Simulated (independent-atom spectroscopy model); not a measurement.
Simulated: angle-resolved photoelectron peak ratio of a uniform film on a substrate, with effective attenuation lengths from TPP-2M inelastic mean free paths (nominal band gaps) corrected for elastic scattering by the single-scattering albedo, Dirac-Hartree-Slater cross sections, magic-angle geometry in the dipole approximation. Angles are from the surface normal. Film GaP (3.73 g/cm³) on SrTiO₃ (5.12 g/cm³), photon energy 1486.7 eV, peaks Ga 2p3/2 (film) and O 1s (substrate).

Attenuation lengths: 0.890 nm for the film peak in the film, 1.91 nm for the substrate peak in the film and 1.58 nm in the substrate.

**Question.** The model is R = R∞·[1 − exp(−d/(L_f cos θ))]/exp(−d/(L_s cos θ)), with L_f and L_s the lengths of the film and substrate peaks in the film, and R∞ = 1.818 the ratio of the two bulk signals. How thick is the film?

```tsv
emission angle (°)	film/substrate ratio
0	5.97
10	6.11
20	6.55
30	7.44
40	9.13
45	10.6
50	12.7
55	16.2
```

**Answer.** d = 2.4 nm. At normal emission 1 − exp(−d/L_f) = 0.933 and exp(−d/L_s) = 0.284, which gives R ≈ 5.97.
